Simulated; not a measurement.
A starting guess for C in the lonsdaleite (hexagonal diamond) structure:

```yaml
crystal:
  lattice:
    - [2.50800, 0.00000, 0.00000]
    - [-1.25400, 2.17199, 0.00000]
    - [0.00000, 0.00000, 4.18300]
  atoms:
    - { symbol: C, position: [0.33333, 0.66667, 0.05995] }
    - { symbol: C, position: [0.66667, 0.33333, 0.55995] }
    - { symbol: C, position: [0.66667, 0.33333, 0.94005] }
    - { symbol: C, position: [0.33333, 0.66667, 0.44005] }
```

Question: What pressure and largest force component does PBEsol (plane waves, PAW) find here?

Answer: -5.0 GPa and 0.79 eV/Å.

Question: Cell and atoms are relaxed under the start's symmetry. What changes?

Answer: The volume shrinks by 1.3 % and the energy changes by -6 meV/atom; space group P6_3/mmc. Structure at the end of this PBEsol relaxation, on an 11 × 11 × 6 k-mesh:
```yaml
crystal:
  lattice:
    - [2.49885, 0.00000, 0.00000]
    - [-1.24942, 2.16406, 0.00000]
    - [0.00000, 0.00000, 4.16089]
  atoms:
    - { symbol: C, position: [0.33333, 0.66667, 0.06280] }
    - { symbol: C, position: [0.66667, 0.33333, 0.56280] }
    - { symbol: C, position: [0.66667, 0.33333, 0.93720] }
    - { symbol: C, position: [0.33333, 0.66667, 0.43720] }
```

The relaxation kept the symmetry of its start.

Potentials: the later of the program's two PAW sets.
